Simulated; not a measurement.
TiNi4GeO8 in space group F-43m (No. 216; Pearson symbol cF56) under volume change, DFT-r²SCAN with PAW potentials, atoms relaxed at each volume in a fixed cubic cell.

```csv
V (Å³/atom),E − E(relaxed) (meV/atom),P (GPa),gap on the k-mesh (eV)
9.196,62.1,23.82,2.00
9.499,26.0,14.54,2.03
9.803,6.1,6.68,2.05
10.106,0.0,0.01,2.07
10.409,5.5,-5.65,2.08
10.712,20.8,-10.44,2.09
11.015,44.5,-14.48,2.09
```

**Question.** What does a third-order Birch–Murnaghan fit give for V₀, B₀ and B′?

**Answer.** V₀ = 10.11 Å³/atom, B₀ = 204 GPa, B′ = 4.5.

**Question.** How does the gap respond to pressure near equilibrium?

**Answer.** dE_g/d ln V ≈ 0.5 eV, so dE_g/dP = −(dE_g/d ln V)/B₀ ≈ -2.3 meV/GPa (for the gap sampled on this mesh).

The workflow started from a Materials Project entry (that database holds measured and hypothetical structures alike); the Crystallography Open Database copy checked does not list it. With Ti and Ge taken as one species the cell has the higher symmetry Fd-3m, so it may be an ordered model of a mixed-site phase. Its standing as an ambient phase is unchecked. The r²SCAN relaxation kept the symmetry of its start; its stability against distortions is not shown here. Magnetic state: ferromagnetic, chosen from 3 collinear starts compared on coarse meshes (ties went to the first, and starts can fall back to one state), not a proven ground state. Other orbital occupations within this spin state were not tried. No Hubbard U is applied. Scalar-relativistic: spin–orbit coupling is off unless named, which matters more the heavier the elements.

Potentials: the later of the program's two PAW sets.
